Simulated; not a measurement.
## Ge3Pd and its competing phases

The calculation used DFT PBE, scalar-relativistic, plane waves, PAW. All cells share a 420 eV cutoff and Γ-centred k meshes spaced about 0.3 Å⁻¹ or finer (0.25 for metals, 2π included). No spin polarisation.

The zero of energy is the elements' standard structures at the same level; no fitted shifts are applied.

All energies are static (0 K, no zero-point motion).

The competitors are the elements and 5 reference phases of this chemical system (from databases or known types: Ge8Pd21, GePd, GePd2, GePd3, GePd5), relaxed at the same level; other known phases may be missing.

The candidate was reached from: a cell proposed by chemical analogy.

```cif
data_structure
_symmetry_space_group_name_H-M 'Cmce'
_symmetry_Int_Tables_number 64
_cell_length_a 16.2484
_cell_length_b 6.0728
_cell_length_c 6.0848
_cell_angle_alpha 90.000
_cell_angle_beta 90.000
_cell_angle_gamma 90.000
_cell_volume 600.41
loop_
_atom_site_label
_atom_site_type_symbol
_atom_site_symmetry_multiplicity
_atom_site_Wyckoff_symbol
_atom_site_fract_x
_atom_site_fract_y
_atom_site_fract_z
_atom_site_occupancy
Ge1 Ge 8 e 0.25000 0.24537 0.25000 1
Ge2 Ge 16 g 0.07877 0.34661 0.84646 1
Pd1 Pd 8 d 0.15004 0.50000 0.50000 1
```

The lowest competing mixture at this composition:

| phase | space group | source | share of atoms | ΔE_f (eV/atom) |
| --- | --- | --- | --- | --- |
| Ge | - | element | 0.5000 | -0.0032 |
| GePd | Pnma (No. 62) | Materials Project | 0.5000 | -0.456 |

The lowest database cell of Ge (-0.0032) lies slightly below the reference, hence the non-zero entry.

Question: What are the hull's energy here, the candidate's formation energy and its margin?

Answer: The hull lies at -0.230 eV/atom, the weighted sum of the last column. The candidate has -0.125 eV/atom, which is 105 meV/atom above it. The candidate matches no cell in the subsets of the Crystallography Open Database and the Materials Project at hand. It is metastable at best. Phonons aren't part of this comparison. It holds Ge–Ge units of three or more atoms (shortest 2.56 Å).
